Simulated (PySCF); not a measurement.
FZn (SMILES [F][Zn], multiplicity 2): values from several kinds of calculation

```
quantity                         value                     level  conditions
--------------------------  ----------  ------------------------  ----------
dipole moment                   2.80 D     PBE/def2-TZVPD, PySCF         [1]
dipole moment                   3.07 D    PBE0/def2-TZVPD, PySCF         [1]
dipole moment                   2.95 D  r2SCAN/def2-TZVPD, PySCF         [2]
dipole moment                   3.10 D   ωB97X/def2-TZVPD, PySCF         [1]
dipole moment                   3.13 D   ωB97X/def2-TZVPD, PySCF         [2]
mean static polarisability  33.6 bohr³     PBE/def2-TZVPD, PySCF         [1]
mean static polarisability  33.1 bohr³    PBE0/def2-TZVPD, PySCF         [1]
mean static polarisability  32.4 bohr³  r2SCAN/def2-TZVPD, PySCF         [2]
mean static polarisability  32.7 bohr³   ωB97X/def2-TZVPD, PySCF         [1]
mean static polarisability  32.7 bohr³   ωB97X/def2-TZVPD, PySCF         [2]
```

[1] gas phase, geometry r2SCAN-D4/def2-TZVPD. [2] gas phase, geometry PBE0-D3(BJ)/def2-TZVPD.

Each value carries the errors of the level beside it; levels differ from row to row.
